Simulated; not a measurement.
A starting guess for MoPd:

```
CELL_PARAMETERS angstrom
      1.55663    -4.73324     0.00000
      1.55663     4.73324     0.00000
      0.00000     0.00000     3.90681
ATOMIC_POSITIONS crystal
  Mo 0.63900 0.36100 0.25000
  Pd 0.91800 0.08200 0.25000
  Mo 0.36100 0.63900 0.75000
  Pd 0.08200 0.91800 0.75000
```

Problem. What pressure and largest force component does the unnamed program at the r²SCAN level (PAW) find here?

Solution. 31.9 GPa and 2.81 eV/Å.

Problem. Cell and atoms are relaxed under the start's symmetry. What changes?

Solution. The volume grows by 4.9 % and the energy changes by -713 meV/atom; space group Cmcm. Structure at the end of this first relaxation, on an 11×11×9 k-mesh:
```
CELL_PARAMETERS angstrom
      1.31792    -5.29678     0.00000
      1.31792     5.29678     0.00000
      0.00000     0.00000     4.32459
ATOMIC_POSITIONS crystal
  Mo 0.67518 0.32482 0.25000
  Pd 0.93128 0.06872 0.25000
  Mo 0.32482 0.67518 0.75000
  Pd 0.06872 0.93128 0.75000
```

The start of the workflow was typed in or built on a structure type; neither database checked (COD, Materials Project) lists it. Whether it is the stable phase at ambient conditions was not checked. The cell was relaxed with r²SCAN under the symmetry of its start; its stability against distortions is not shown here. The run is not spin-polarised.

Potentials: the later of the program's two PAW sets.
